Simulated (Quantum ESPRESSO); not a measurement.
SnH$_{8}$(NCl$_{3}$)$_{2}$ (Fm-3m) under strain

```
SnCl6H8N2
1.0
    0.00000     5.06842     5.06842
    5.06842     0.00000     5.06842
    5.06842     5.06842     0.00000
Sn H N Cl
1 8 2 6
Direct
  0.00000   0.00000   0.00000
  0.80870   0.80870   0.57389
  0.19130   0.19130   0.42611
  0.19130   0.42611   0.19130
  0.80870   0.57389   0.80870
  0.80870   0.80870   0.80870
  0.19130   0.19130   0.19130
  0.42611   0.19130   0.19130
  0.57389   0.80870   0.80870
  0.75000   0.75000   0.75000
  0.25000   0.25000   0.25000
  0.75761   0.75761   0.24239
  0.24239   0.24239   0.75761
  0.24239   0.75761   0.75761
  0.75761   0.24239   0.24239
  0.75761   0.24239   0.75761
  0.24239   0.75761   0.24239
```
The cell was made here from a computed Materials Project entry: atoms relaxed in the unchanged cell (PBE without dispersion, pw.x of a modified build of Quantum ESPRESSO, symmetry kept). The parent is SnH8(NCl3)2 in Fm-3m; whether this form has been observed was not checked. Stability against distortions was not tested.

The last row's change in full: strained by +2 % along the cube axis and by -1 % across it, atoms relaxed (PBE, pw.x of Quantum ESPRESSO); the other rows go along the same path.

Method: field gradients by PBE PAW (JTH datasets; density from pw.x of Quantum ESPRESSO, gradients reconstructed from it by a script), 30 Ha, k-mesh 4×4×4 through Γ. Values are those of the named site's first atom. Cores are frozen. Against all-electron runs on small test molecules, this scheme's |Vzz| missed by −3 to +1 % on H, under 1 % on N, −3 to −9 % on Cl. Sn had no test against all-electron runs. Spin–orbit coupling is left out, a limit on Sn.

Unchanged cell: Vzz Sn (a.u.) = 0.000, Vzz Cl1 (a.u.) = 1.649, Vzz Cl2 (a.u.) = 1.649.

Question: How do these values move along the path (axial strain (%): -2, +2)?

Answer: 
```csv
axial strain (%),Vzz Sn (a.u.),Vzz Cl1 (a.u.),Vzz Cl2 (a.u.)
-2,-0.121,1.705,1.619
0,0.000,1.649,1.649
+2,0.130,1.588,1.677
```

As single numbers, gradients under 0.02 a.u. lie near what cutoff and mesh leave (some 0.003 a.u. in our sweeps); these rows share cutoff and mesh counts, so their differences are steadier.
